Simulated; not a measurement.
Starting cell, Mg2Si (antifluorite type, space group Fm-3m):

```yaml
crystal:
  lattice:
    - [0.00000, 3.16298, 3.16298]
    - [3.16298, 0.00000, 3.16298]
    - [3.16298, 3.16298, 0.00000]
  atoms:
    - { symbol: Si, position: [0.00000, 0.00000, 0.00000] }
    - { symbol: Mg, position: [0.25000, 0.25000, 0.25000] }
    - { symbol: Mg, position: [0.75000, 0.75000, 0.75000] }
```

Scan: atom 2 (Mg, nearest neighbour Si at 2.739 Å; its periodic images, 4.5 Å or more away, move with it) is displaced towards the nearest neighbour, direction (-0.577, -0.577, -0.577) in Cartesian axes, by s. The other atoms stay.

Method: PBEsol (plane waves to 420 eV, PAW, scalar-relativistic). k mesh 7×7×7 (Γ-centred), Fermi-Dirac smearing 0.05 eV. E stands for the smeared free energy. As the smearing reaches across the gap at some points, energies and forces of such displacements shift with the k mesh and the smearing. Mg2Si was relaxed with its symmetry unable to fall. ΔE is measured from the undisplaced structure.

Successive frames, forces in eV/Å:

| frame | ΔE (meV/cell) | F on Si1 | F on Mg2 | F on Mg3 |
|---|---|---|---|---|
| s = -0.820 Å | 779 | (0.154, 0.154, 0.154) | (-0.741, -0.741, -0.741) | (0.588, 0.588, 0.588) |
| s = -0.656 Å | 567 | (0.221, 0.221, 0.221) | (-0.746, -0.746, -0.746) | (0.525, 0.525, 0.525) |
| s = -0.492 Å | 361 | (0.260, 0.260, 0.260) | (-0.690, -0.690, -0.690) | (0.430, 0.430, 0.430) |
| s = -0.328 Å | 181 | (0.254, 0.254, 0.254) | (-0.561, -0.561, -0.561) | (0.308, 0.308, 0.308) |

Question: What are the energy and the forces in the next frame, s = -0.164 Å?

Answer: ΔE (meV/cell) = 51.

| atom | Fx | Fy | Fz |
|---|---|---|---|
| Si1 | 0.178 | 0.178 | 0.178 |
| Mg2 | -0.338 | -0.338 | -0.338 |
| Mg3 | 0.160 | 0.160 | 0.160 |

(For displaced atoms, the force is minus the slope of the energy, and its curvature is a force constant, which sets phonon frequencies.)
